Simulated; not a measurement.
An input:

Input:
```yaml
crystal:
  lattice:
    - [10.8681546102, 0.0, 0.0]
    - [0.0, 3.0733843936, 0.0]
    - [0.0, 0.0, 4.9481597622]
  atoms:
    - { symbol: Nb, position: [0.2960899706, 0.75, 0.7361985258] }
    - { symbol: Nb, position: [0.7039100294, 0.25, 0.2638014742] }
    - { symbol: Nb, position: [0.2039100294, 0.25, 0.2361985258] }
    - { symbol: Nb, position: [0.7960899706, 0.75, 0.7638014742] }
    - { symbol: Nb, position: [0.5451196583, 0.25, 0.7541638259] }
    - { symbol: Nb, position: [0.4548803417, 0.75, 0.2458361741] }
    - { symbol: Nb, position: [0.9548803417, 0.75, 0.2541638259] }
    - { symbol: Nb, position: [0.0451196583, 0.25, 0.7458361741] }
    - { symbol: C, position: [0.3752228509, 0.25, 0.9915323435] }
    - { symbol: C, position: [0.6247771491, 0.75, 0.0084676565] }
    - { symbol: C, position: [0.1247771491, 0.75, 0.4915323435] }
    - { symbol: C, position: [0.8752228509, 0.25, 0.5084676565] }
kpoints:
  mp_grid: { grid: [4, 13, 8] }
  band_path:
    path:
      - [[0.0, 0.0, 0.0], [0.5, 0.0, 0.0], [0.5, 0.5, 0.0], [0.0, 0.5, 0.0], [0.0, 0.0, 0.0], [0.0, 0.0, 0.5], [0.5, 0.0, 0.5], [0.5, 0.5, 0.5], [0.0, 0.5, 0.5], [0.0, 0.0, 0.5]]  # Γ-X-S-Y-Γ-Z-U-R-T-Z
      - [[0.5, 0.0, 0.0], [0.5, 0.0, 0.5]]  # X-U
      - [[0.0, 0.5, 0.0], [0.0, 0.5, 0.5]]  # Y-T
      - [[0.5, 0.5, 0.0], [0.5, 0.5, 0.5]]  # S-R
    npoints: 9
basis: { xc_grid: 2 }
hamiltonian:
  xc: pbesol
  pseudopotentials: { kind: paw }
scf:
  n_extra_bands: 24
  convergence: { dr2_threshold: 0.0000000001 }
  occupations: { method: gaussian, width: 0.05 }
checkpoint: { write: metal.run }
output:
  forces: true
  stress: true
  eigenvalues: true
  cutoff_correction: 700 eV
  dos:
    e_range: [-15.0, 12.0]
    de: 0.05
    nscf_kmesh: { grid: [6, 20, 13] }
    projected: { site_lists: { cell: [C, Nb] } }
```

Task: How many symmetry operations and irreducible k-points will the run report?

Result: 8 operations, 105 of 416 k-points.

Task: With a cutoff of 420 eV, how many plane waves at Γ?

Result: 3231.

It took about 6 core-minutes (a rough figure) on shared server cores.

Space group Pnma. The first step of the workflow began from a Materials Project structure, measured or hypothetical; the Crystallography Open Database copy checked does not list it. Whether it is the stable phase at ambient conditions was not checked. The PBEsol relaxation kept the symmetry of its start; of distortions, only those at the zone centre were tested. The run is not spin-polarised.

Potentials: the later of the program's two PAW sets.

The program is a plane-wave DFT code.
